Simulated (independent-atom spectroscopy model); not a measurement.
# Ion backscattering of DyNi₄B

Material: DyNi₄B, density 9.041 g/cm³ (from a DFT-relaxed cell). Calculated for a thin film: kinematic factor at the mean atomic weight, Rutherford cross section in the laboratory frame with L'Ecuyer screening, area = atoms × cross section. Energy loss, isotope splitting and nuclear resonances are left out, resolution is ideal, and atoms about as light as the ion give no peak.

Conditions: 0.2 MeV ¹H ions, scattering angle 170°.

```csv
energy (keV),assignment,relative intensity,kinematic factor,cross section (b/sr)
138.0,B,0.60,0.6901,0.807
186.8,Ni,75.4,0.9341,25.2
195.1,Dy,100.0,0.9757,134
```
